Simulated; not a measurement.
Pa2N (antifluorite structure)

Method: PBEsol, scalar-relativistic; collinear spin; PAW, 420 eV, Γ-centred 10×10×10 mesh, 0.05 eV Gaussian smearing. The datasets are the program's generated set soft_2.

```cif
data_structure
_symmetry_space_group_name_H-M 'Fm-3m'
_symmetry_Int_Tables_number 225
_cell_length_a 5.8934
_cell_length_b 5.8934
_cell_length_c 5.8934
_cell_angle_alpha 90.000
_cell_angle_beta 90.000
_cell_angle_gamma 90.000
_cell_volume 204.69
loop_
_atom_site_label
_atom_site_type_symbol
_atom_site_symmetry_multiplicity
_atom_site_Wyckoff_symbol
_atom_site_fract_x
_atom_site_fract_y
_atom_site_fract_z
_atom_site_occupancy
Pa1 Pa 8 c 0.25000 0.75000 0.75000 1
N1 N 4 a 0.00000 0.00000 0.00000 1
```

This is a trial structure made by placing the elements on a prototype's sites, so it needn't be the stable form.

Magnetic state: non-magnetic, site spin moments none.

The cell above was scaled in volume, its shape and atoms being fixed by the lattice's symmetry. Energies are counted from the cell above.

The cell is relaxed to zero pressure at this level.

```
V (Å³/atom)  ΔE (meV/atom)  P from the stress (GPa)
     16.375          13.36                     6.71
     16.716           3.04                     3.10
     17.057           0.00                    -0.12
     17.399           3.36                    -2.97
     17.740          12.44                    -5.54
```

**Question.** Do the energies and the pressures agree? Compare −ΔE/ΔV between neighbouring points (1 meV/Å³ = 0.1602 GPa) with the mean of their pressures.

**Answer.** 
| interval (Å³/atom) | −ΔE/ΔV (GPa) | mean P (GPa) |
| --- | --- | --- |
| 16.38 to 16.72 | 4.8 | 4.9 |
| 16.72 to 17.06 | 1.4 | 1.5 |
| 17.06 to 17.40 | -1.6 | -1.5 |
| 17.40 to 17.74 | -4.3 | -4.3 |
They differ by 0.06 GPa at most.

**Question.** What do the two routes give for V0, B0 and B0′?

**Answer.** A third-order Birch–Murnaghan fit of the energies: V0 = 17.04 Å³/atom, B0 = 151 GPa, B0′ = 5.1. A polynomial of P in ln V, with B = −dP/d ln V at P = 0: V0 = 17.04 Å³/atom, B0 = 152 GPa, B0′ = 4.8. B0′ isn't converged to its last digit.

B0·V0 = 151.5 GPa × 17.04 Å³ = 16.11 eV/atom sets the scale: near the minimum ΔE ≈ ½ B0 V0 x², with x = V/V0 − 1, and a pressure of 1.5 GPa squeezes the volume by about 1 %. At the ends of the curve: x = −3.9 % predicts 12.3 meV/atom and the run gives 13.4; x = +4.1 % predicts 13.5 meV/atom and the run gives 12.4. Compression costs more and expansion less than the parabola says, since the crystal stiffens as it shrinks; B0′ measures that.

No spin–orbit coupling, a notable omission for heavy elements. The starting moments died out; a magnetic state reached from other starts isn't excluded. The run is a metal.

Time and hardware: 5 of the runs behind this (inputs of 3 atoms) needed 7 to 10 s of wall time each (median 9 s), on 4 threads (processor not recorded). The program was a development build.
